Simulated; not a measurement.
Te2Pd:
```cif
data_PdTe2
_chemical_formula_sum 'Pd1 Te2'
_space_group_name_H-M_alt 'P-3m1'
_space_group_IT_number 164
_space_group_name_Hall '-P 3 2"'
_cell_length_a 4.01060
_cell_length_b 4.01060
_cell_length_c 5.03299
_cell_angle_alpha 90.000
_cell_angle_beta 90.000
_cell_angle_gamma 120.000
loop_
_atom_site_label
_atom_site_type_symbol
_atom_site_symmetry_multiplicity
_atom_site_Wyckoff_symbol
_atom_site_fract_x
_atom_site_fract_y
_atom_site_fract_z
_atom_site_occupancy
Pd1 Pd 1 a 0.00000 0.00000 0.00000 1
Te1 Te 2 d 0.33333 0.66667 0.26729 1
```

Relaxed at zero pressure with plane-wave PAW LDA.

Task: The volume is raised by 3 % and shape and atoms relax at that volume. What pressure results, and how do the axes share the change?

Result: -2.0 GPa; a 0.7 %, b 0.7 %, c 1.7 %; the energy rises by 5 meV/atom.

Task: Give the new structure.

Result: 
Space group P-3m1 (No. 164); a = b = 4.037 Å, c = 5.116 Å, α = β = 90.00°, γ = 120.00°

```
atom  site  symmetry       x       y       z
----  ----  --------  ------  ------  ------
Pd      1a      -3m.  0.0000  0.0000  0.0000
Te      2d       3m.  0.3333  0.6667  0.2627
```

The phase is kept; no other phase was compared at this pressure.

The workflow started from an entry of the Crystallography Open Database (COD). Whether it is the stable phase at ambient conditions was not checked. The LDA relaxation kept the symmetry of its start; whether a distortion lowers the energy is not shown. No spin polarisation was allowed. A crystal of weakly bound layers computed without a dispersion correction: the cell and the soft elastic constants depend strongly on that. Spin–orbit coupling is left out wherever it is not named.

Potentials: the later of the program's two PAW sets.
